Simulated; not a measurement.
### Question
Each is relaxed and computed with DFT-PBE with PAW potentials. Which is the only metal?
A) CaTiO3, R3c (Ca on 6a, Ti on 6a, O on 18b)
B) TiGe, I4_1md (Ti on 4a, Ge on 4a)
C) GeS, P4/nmm (Ge on 2c, S on 2a)
D) TiO2, anatase

### Answer
B, TiGe, I4_1md (Ti on 4a, Ge on 4a). TiGe: metal; TiO2: gap 2.12 eV (indirect); CaTiO3: gap 2.99 eV (indirect); GeS: gap 0.53 eV (indirect). Constructed cells (a structure type filled with these elements, in neither database checked): TiGe, I4_1md (Ti on 4a, Ge on 4a); GeS, P4/nmm (Ge on 2c, S on 2a). Typed or built starts, not in the databases checked: CaTiO3, R3c (Ca on 6a, Ti on 6a, O on 18b). Began spin-polarised and lost the moments: CaTiO3, R3c (Ca on 6a, Ti on 6a, O on 18b). Weakly bound layers, chains or molecules computed without a dispersion correction, so cells and soft constants are ill determined: GeS, P4/nmm (Ge on 2c, S on 2a). All cells were relaxed under the symmetry of their starts (and spin orders); stability against distortions was not tested throughout. Rows with no word on spin ran without spin polarisation. Scalar-relativistic: spin–orbit coupling is off unless named, which matters more the heavier the elements.

Potentials: the later of the program's two PAW sets.
